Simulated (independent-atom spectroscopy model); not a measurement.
Zr₃Al₃C₅: electron backscattering and penetration

Material: Zr₃Al₃C₅, density 5.137 g/cm³ (from a DFT-relaxed cell). Simulated by single-scattering Monte Carlo in a thick homogeneous target (6000 tracks per energy, so values carry statistical noise): Dirac partial-wave elastic cross sections of free atoms and continuous slowing down by the Joy-Luo formula, without straggling or secondary electrons. Tracks are followed down to 3 % of the beam energy or 100 eV, whichever is larger.

Beam tilt 70° from the normal.

```tsv
beam (keV)	backscatter coefficient	mean exit energy / beam energy	depth holding 99 % of tracks (nm)	median deposition depth (nm)	radius holding 90 % of exits (nm)
2	0.54	0.74	38	7.6	26
3	0.54	0.76	71	15	48
20	0.57	0.82	1500	390	940
```

Run: 0.51 s of CPU time on 1 thread of Intel(R) Xeon(R) Processor @ 2.60GHz (shared host), peak memory 0.87 GiB.
